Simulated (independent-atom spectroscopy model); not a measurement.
## Angle-resolved photoemission from 5.5 nm Pd on Al₂O₃

Model calculation of the angle-resolved photoelectron peak ratio of a uniform film on a substrate, with effective attenuation lengths from TPP-2M inelastic mean free paths (nominal band gaps) corrected for elastic scattering by the single-scattering albedo, Dirac-Hartree-Slater cross sections, magic-angle geometry in the dipole approximation. Angles are from the surface normal. Film Pd (11.31 g/cm³) on Al₂O₃ (3.95 g/cm³), photon energy 5414.7 eV, peaks Pd 2p3/2 (film) and Al 1s (substrate).

Attenuation lengths: 2.19 nm for the film peak in the film, 3.55 nm for the substrate peak in the film and 6.94 nm in the substrate.

The ratio is R = R∞·[1 − exp(−d/(L_f cos θ))]/exp(−d/(L_s cos θ)), with L_f and L_s the first two lengths and R∞ = 2.720 the ratio of the bulk signals, which holds the third.

```
emission angle (°)  film/substrate ratio
                 0                  11.8
                10                  12.1
                20                  13.2
                30                  15.4
                40                  19.8
                45                  23.7
                50                  29.8
                55                  40.2
```
